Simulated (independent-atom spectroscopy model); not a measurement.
Electron backscattering and penetration of Sr₄P₅Pd₅

Material: Sr₄P₅Pd₅, density 6.059 g/cm³ (from a DFT-relaxed cell). Monte Carlo simulation with 6000 electron tracks, free-atom Dirac elastic cross sections and the Joy-Luo stopping power; no straggling, secondaries or channelling.

Beam tilt 0° from the normal.

| beam (keV) | backscatter coefficient | mean exit energy / beam energy | depth holding 99 % of tracks (nm) | median deposition depth (nm) | radius holding 90 % of exits (nm) |
| --- | --- | --- | --- | --- | --- |
| 2 | 0.34 | 0.70 | 46 | 13 | 21 |
| 7 | 0.34 | 0.71 | 280 | 88 | 150 |
| 20 | 0.35 | 0.70 | 1500 | 460 | 870 |

Run: 0.76 s of CPU time on 1 thread of Intel(R) Xeon(R) Processor @ 2.60GHz (shared host), peak memory 0.87 GiB.
